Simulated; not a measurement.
**Convex hull of Mn–Br**

Level of theory: DFT PBE, scalar-relativistic, plane waves, PAW. All cells share a 420 eV cutoff and Γ-centred k meshes spaced at most about 0.3 Å⁻¹ (about 0.25 or finer for metals, 2π included). Spin is collinear.

Energies over the elements count from the elements' standard structures at the same level, with no fitted energy shifts. The references include crystalline Br.

Temperature and zero-point effects are left out. For metals, differences of a few meV/atom aren't resolved. Weakly bound directions are ill-defined at this level, which has no dispersion term (MnBr Cmcm, Mn2Br3 P-3m1, MnBr2 P-3m1, MnBr4 Cmmm). Kohn–Sham gaps at this level usually fall short of measured ones. In such compounds of Mn a zero gap at this level may well be an artefact, since no Hubbard U is applied. The reference form of Br is held partly by dispersion forces, which this level lacks. Another magnetic order may lie lower.

Database cells and invented structures were relaxed alike (other known phases may be missing); the table has the lowest at each composition.

```csv
phase,lowest structure,reached from,V (Å³/atom),ΔE_f (eV/atom),above hull (eV/atom),gap on mesh (eV),sum of site moments (μB/atom)
Mn3Br,Pm-3m (No. 221),Cu3Au (L1_2) type (Pm-3m),16.9,0.804,1.101,0.00,2.83
MnBr,Cmcm (No. 63),CrB type (Cmcm),23.9,-0.066,0.528,0.00,1.98
Mn2Br3,P-3m1 (No. 164),A-type sesquioxide type (P-3m1),27.3,-0.397,0.315,0.00,1.68
MnBr2,P-3m1 (No. 164),VSe2 type (P-3m1),31.2,-0.791,0.000,1.82,0.00
MnBr3,R-3c (No. 167),AlF3 type (R-3c),27.1,-0.577,0.021,0.00,0.93
MnBr4,Cmmm (No. 65),FeCl4 type (Cmmm),32.9,-0.483,0.000,0.00,0.00
```

On the hull of the phases computed: MnBr2, MnBr4. The deepest is MnBr2 at -0.791 eV/atom. Within 10 meV/atom of the hull, too near to call: MnBr4. Invented structures that reach it: MnBr4.

MnBr3 in this cell would release 21 meV/atom by parting into 37.5 % MnBr2 + 62.5 % MnBr4 (shares of atoms). Mn2Br3 in this cell would release 0.31 eV/atom by parting into 10.0 % Mn + 90.0 % MnBr2 (shares of atoms). MnBr in this cell would release 0.53 eV/atom by parting into 25.0 % Mn + 75.0 % MnBr2 (shares of atoms).

The invented MnBr4 lies 8 meV/atom under the other phases. Space group Cmmm (No. 65), orthorhombic, a = 8.661 Å, b = 10.579 Å, c = 3.593 Å. Mn is surrounded by 6 Br at 2.39–2.51 Å; Br on a site of symmetry 2mm is surrounded by 1 Mn at 2.39 Å; around Br on a site of symmetry m2m lie 2 Mn at 2.51 Å.

```
CELL_PARAMETERS angstrom
6.83600 0.00000 0.00000
0.00000 3.59343 0.00000
-2.69948 0.00000 13.40286
ATOMIC_POSITIONS crystal
Mn 0.50000 0.50000 0.00000
Mn 0.50000 0.50000 0.50000
Br 0.22412 0.50000 0.86206
Br 0.66573 0.00000 0.91713
Br 0.33427 0.00000 0.08287
Br 0.77588 0.50000 0.13794
Br 0.22412 0.50000 0.36206
Br 0.66573 0.00000 0.41713
Br 0.33427 0.00000 0.58287
Br 0.77588 0.50000 0.63794
```

Some structure types and database cells were kept out of the candidates from the start, so a known form may be missing.
